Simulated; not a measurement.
ScSi:
```cif
data_ScSi
_chemical_formula_sum 'Sc1 Si1'
_space_group_name_H-M_alt 'Pm-3m'
_space_group_IT_number 221
_space_group_name_Hall '-P 4 2 3'
_cell_length_a 3.28223
_cell_length_b 3.28223
_cell_length_c 3.28223
_cell_angle_alpha 90.000
_cell_angle_beta 90.000
_cell_angle_gamma 90.000
loop_
_atom_site_label
_atom_site_type_symbol
_atom_site_symmetry_multiplicity
_atom_site_Wyckoff_symbol
_atom_site_fract_x
_atom_site_fract_y
_atom_site_fract_z
_atom_site_occupancy
Sc1 Sc 1 a 0.00000 0.00000 0.00000 1
Si1 Si 1 b 0.50000 0.50000 0.50000 1
```

This is the PBEsol-relaxed structure.

Problem. All from plane-wave PAW PBEsol, unless another level is named. Predict the highest zone-centre frequency.

Solution. 251 cm⁻¹.

Problem. What about the bulk modulus (Birch–Murnaghan fit)?

Solution. 91.7 GPa.

A made-up cell: these elements were put on the sites of a structure type; neither database checked (COD, Materials Project) lists it. Whether it is the stable phase at ambient conditions was not checked. The cell was relaxed with PBEsol under the symmetry of its start. At this level the phase is mechanically unstable. No spin polarisation was allowed. As this level gives no gap, phonon frequencies hold no LO–TO term and depend on the k-mesh and smearing (Fermi–Dirac, 0.1 eV here).

Potentials: the earlier of the program's two PAW sets. The files were generated under PBE; for other functionals the program regenerates the frozen cores, and for LDA and PBEsol the local potential too.
